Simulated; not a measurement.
Bi:
```xyz
2
Lattice="2.2664 1.3085 3.8864 -2.2664 1.3085 3.8864 0.0000 -2.6170 3.8864" Properties=species:S:1:pos:R:3 pbc="T T T"
Bi     0.0000     0.0000     2.7639
Bi     0.0000     0.0000     8.8952
```

Relaxed with PBE+D3(BJ). Special points in fractions of this cell's reciprocal vectors: Γ (0.000, 0.000, 0.000); T (0.500, 0.500, 0.500); H2 (0.758, 0.242, 0.500); H0 (0.500, -0.242, 0.242); L (0.500, 0.000, 0.000); S0 (0.371, -0.371, 0.000); S2 (0.629, 0.000, 0.371); F (0.500, 0.000, 0.500).

### Question
List the band energies nearest the Fermi level at these points for PBE+D3(BJ) in a plane-wave PAW code.

### Answer
In eV from the Fermi level; about four levels below and three above (degenerate sets whole), none deeper than 8.9 eV; points with the same levels are listed once.

```csv
k,below,above
Γ,-7.40 -1.52 -1.25 -1.25,2.74 3.03 3.03
T,-0.81 -0.53 -0.53,0.51 0.51 0.55
H2,-4.18 -4.12 -0.31,0.66 5.11 5.12
L,-1.15 -1.02 -0.26 -0.26,0.36 0.77 7.71
S0,-4.49 -2.55 -2.53,3.06 3.15 4.63
F,-4.84 -3.12 -2.98,2.46 5.01 5.36
```

Space group R-3m (A7 (α-As type)). The cell was relaxed with PBE+D3(BJ) under the symmetry of its start. The pairwise dispersion correction was not fitted to metals. The Fermi level of a semimetal is unsure by some 0.05 eV on such meshes. Scalar-relativistic: spin–orbit coupling is off unless named, which matters more the heavier the elements.

Potentials: the later of the program's two PAW sets.
